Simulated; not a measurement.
Q: AlN (rock salt, Fm-3m) is relaxed with PBE+D3(BJ) in a plane-wave PAW code. What lattice parameters of the conventional cell result?

A: a = 4.035 Å.

Q: Is it a metal or does it have a gap at this level?

A: A gap of 4.69 eV, indirect.

This is a known high-pressure phase of the composition, computed here at zero pressure and temperature. The PBE+D3(BJ) relaxation kept the symmetry of its start; its stability against distortions is not shown here. The volume moved by -38 % from the start of the relaxation.

Potentials: the later of the program's two PAW sets.
